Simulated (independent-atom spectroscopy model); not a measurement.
# Microprobe k-ratios of PrCuO₂

Material: PrCuO₂, density 5.66 g/cm³ (from a cell in the Crystallography Open Database). Simulated microprobe data: single-scattering Monte Carlo (8000 tracks, Dirac elastic cross sections, Joy-Luo stopping), k-ratios against notional pure-element standards, absorption on the way out, no fluorescence or Coster-Kronig feeding. H to Be give no line. Absorption of lines under 1 keV comes from tables that are poor there, so their k-ratios are uncertain by tens of per cent; lines near an edge of the matrix are ill-defined too.

Input settings:

```yaml
task: "epma"
elements: ["Pr", "Cu", "O"]
counts: [1, 1, 2]
density: 5.66   # g/cm^3
beam_energy: 15.0   # keV
take_off_angle: 40   # deg
```

Beam 15 keV at normal incidence, take-off angle 40°.

```tsv
line	mass share (%)	k-ratio	k / mass fraction	escaping fraction	mean depth (nm)
Pr Lα	59.6	0.536	0.90	0.95	250
Cu Kα	26.9	0.273	1.02	0.96	200
O Kα	13.5	0.100	0.74	0.38	330
```

Run: 0.68 s of CPU time on 1 thread of Intel(R) Xeon(R) Processor @ 2.60GHz (shared host), peak memory 0.87 GiB. The time includes the standards where they had not yet been cached.
